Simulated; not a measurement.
InF3:
```
CELL_PARAMETERS angstrom
      2.69851     1.55798     4.83140
     -2.69851     1.55798     4.83140
      0.00000    -3.11597     4.83140
ATOMIC_POSITIONS crystal
  In 0.50000 0.50000 0.50000
  In 0.00000 0.00000 0.00000
  F  0.37309 0.75000 0.12691
  F  0.62691 0.25000 0.87309
  F  0.12691 0.37309 0.75000
  F  0.87309 0.62691 0.25000
  F  0.75000 0.12691 0.37309
  F  0.25000 0.87309 0.62691
```

Relaxed with PBEsol. Special points in fractions of this cell's reciprocal vectors: Γ (0.000, 0.000, 0.000); T (0.500, 0.500, 0.500); H2 (0.764, 0.236, 0.500); H0 (0.500, -0.236, 0.236); L (0.500, 0.000, 0.000); S0 (0.368, -0.368, 0.000); S2 (0.632, 0.000, 0.368); F (0.500, 0.000, 0.500).

Question: List the band energies nearest the valence-band maximum at these points for DFT-PBEsol with PAW potentials.

Answer: In eV from the valence-band maximum; about four levels below and three above (degenerate sets whole), none deeper than 8.9 eV; points with the same levels are listed once.

```json
[
 {"k": "Γ", "below": "-0.12 -0.12 -0.05 -0.05", "above": "4.17 9.78 10.66"},
 {"k": "T", "below": "-0.18 -0.18 -0.18 -0.18", "above": "6.65 6.65 11.68 11.68"},
 {"k": "H2", "below": "-0.21 -0.21 -0.11 -0.11", "above": "7.27 7.27 10.19 10.19"},
 {"k": "L", "below": "-0.23 -0.23 -0.15 -0.15", "above": "6.74 6.74 11.19 11.19"},
 {"k": "S0", "below": "-0.25 -0.20 -0.18 -0.06", "above": "6.99 7.44 10.04"},
 {"k": "F", "below": "-0.23 -0.23 -0.10 0.00", "above": "6.66 8.35 9.79"}
]
```

Space group R-3c. The workflow started from a Materials Project entry (that database holds measured and hypothetical structures alike); the Crystallography Open Database files this formula in space group No. 167, but the cells were not matched. Whether it is the stable phase at ambient conditions was not checked. Symmetry was held in the PBEsol relaxation; its stability against distortions is not shown here. Spin–orbit coupling is left out wherever it is not named.

Potentials: the later of the program's two PAW sets.
